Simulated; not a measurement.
TiS₂ (CdI2 type)

```cif
data_S2Ti
_chemical_formula_sum 'Ti1 S2'
_space_group_name_H-M_alt 'P-3m1'
_space_group_IT_number 164
_space_group_name_Hall '-P 3 2"'
_cell_length_a 3.40998
_cell_length_b 3.40998
_cell_length_c 5.74070
_cell_angle_alpha 90.000
_cell_angle_beta 90.000
_cell_angle_gamma 120.000
loop_
_atom_site_label
_atom_site_type_symbol
_atom_site_symmetry_multiplicity
_atom_site_Wyckoff_symbol
_atom_site_fract_x
_atom_site_fract_y
_atom_site_fract_z
_atom_site_occupancy
Ti1 Ti 1 a 0.00000 0.00000 0.00000 1
S1 S 2 d 0.33333 0.66667 0.24491 1
```

Grid over V/V₀ and (c/a)/(c/a)₀, subscript 0 meaning the relaxed cell; the conventional c axis lies along z; no internal relaxation.

Computed with r2SCAN+rVV10 (plane waves to 500 eV, PAW, scalar-relativistic). k mesh 16×16×8 (Γ-centred), Fermi-Dirac smearing 0.05 eV. Energies are smeared free energies. As the atoms are clamped, bonds stretch with the cell, which overstates energies and stresses. As the smearing reaches across the gap at some points, the response to shear is sensitive to the k mesh, so small differences along c/a are uncertain. TiS2 is run without spin polarisation. TiS2 was relaxed with its symmetry unable to fall. The last digit holds for this mesh only.

Changes of ΔE (kJ/mol of atoms) from the point V/V₀ = 1.000, (c/a)/(c/a)₀ = 1.000 when one coordinate moves alone (two changes are said to add if the coupling is within 5 % of the smaller one, nearly so within 20 %):

```
point                               change
----------------------------------  ------
V/V₀ = 1.000, (c/a)/(c/a)₀ = 0.920    2.39
V/V₀ = 1.000, (c/a)/(c/a)₀ = 0.947    1.06
V/V₀ = 1.000, (c/a)/(c/a)₀ = 0.973    0.26
V/V₀ = 0.920, (c/a)/(c/a)₀ = 1.000    4.47
V/V₀ = 0.947, (c/a)/(c/a)₀ = 1.000    1.90
V/V₀ = 0.973, (c/a)/(c/a)₀ = 1.000    0.45
V/V₀ = 1.027, (c/a)/(c/a)₀ = 1.000    0.41
V/V₀ = 1.053, (c/a)/(c/a)₀ = 1.000    1.59
V/V₀ = 1.080, (c/a)/(c/a)₀ = 1.000    3.43
V/V₀ = 1.000, (c/a)/(c/a)₀ = 1.027    0.26
V/V₀ = 1.000, (c/a)/(c/a)₀ = 1.053    1.01
V/V₀ = 1.000, (c/a)/(c/a)₀ = 1.080    2.26
```

Question: Do the two effects add at V/V₀ = 0.920, (c/a)/(c/a)₀ = 1.080? Give the computed change.

Answer: The sum of the single changes is 4.47 + (2.26) = 6.73; the calculation gives 6.91, so the coupling contributes 0.18 (under 20 % of the smaller single change, nearly additive).

Question: What is the change at V/V₀ = 1.053, (c/a)/(c/a)₀ = 0.947, where both move, and how far is it from the sum?

Answer: The sum of the single changes is 1.59 + (1.06) = 2.65; the calculation gives 2.80, so the coupling contributes 0.15 (under 20 % of the smaller single change, nearly additive).

(Under strain, the slope of the energy per volume gives the stress and its curvature an elastic modulus.)
